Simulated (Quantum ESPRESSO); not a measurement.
Field gradients of LiHO from a PBE PAW density (pw.x of a modified build of Quantum ESPRESSO, JTH datasets) with the all-electron reconstruction of Petrilli and co-workers. The input of pw.x:

```
&CONTROL
  calculation = 'scf'
  prefix = 'x'
  pseudo_dir = './pseudo'
  outdir = './out'
  tprnfor = .true.
/
&SYSTEM
  ibrav = 0
  nat = 6
  ntyp = 3
  ecutwfc = 60
  ecutrho = 240
  occupations = 'fixed'
  nbnd = 14
/
&ELECTRONS
  conv_thr = 1e-11
/
ATOMIC_SPECIES
Li 6.940 Li.GGA_PBE-JTH.UPF
H 1.008 H.GGA_PBE-JTH.UPF
O 15.999 O.GGA_PBE-JTH.UPF
CELL_PARAMETERS angstrom
    4.556130000000     0.000000000000     0.000000000000
    0.000000000000     2.522810000000     2.513495000000
    0.000000000000    -2.522810000000     2.513495000000
ATOMIC_POSITIONS crystal
Li     0.500000000000     0.460070000000     0.460070000000
Li     0.500000000000     0.960070000000     0.960070000000
H      0.098928956768     0.427461131930     0.927461131930
H      0.901071043232     0.927461131930     0.427461131930
O      0.310160000000     0.458340000000     0.958340000000
O      0.689840000000     0.958340000000     0.458340000000
K_POINTS automatic
5 6 6 0 0 0
```
The cell was made here from a computed Materials Project entry: H3 and its equivalents moved by 0.04 Å along (-0.47, 0.00, 0.88), space group kept. The parent is LiHO in Aem2; whether this form has been observed was not checked. Stability against distortions was not tested.

Vzz is the sum of three terms, each taken along its main axis: the smooth valence density, the ions (nucleus and frozen core) with the augmentation charges of all other spheres, and the all-electron minus smooth density in the atom's own sphere. The split hangs on the datasets.  Cores are frozen. Against all-electron runs on small test molecules, this scheme's |Vzz| missed by −3 to +1 % on H, −2 to +6 % on O.

| site | smooth valence density | ions and other spheres | own sphere | Vzz (a.u.) |
|---|---|---|---|---|
| H (atoms 3, 4) | -1.337 | 1.784 | ? | ? |
| O (atoms 5, 6) | 0.109 | 0.235 | ? | ? |

Task: Some entries are withheld; supply them.

Result: 
- H (atoms 3, 4), own sphere: -0.003
- H (atoms 3, 4), Vzz (a.u.): 0.444
- O (atoms 5, 6), own sphere: 1.065
- O (atoms 5, 6), Vzz (a.u.): 1.408
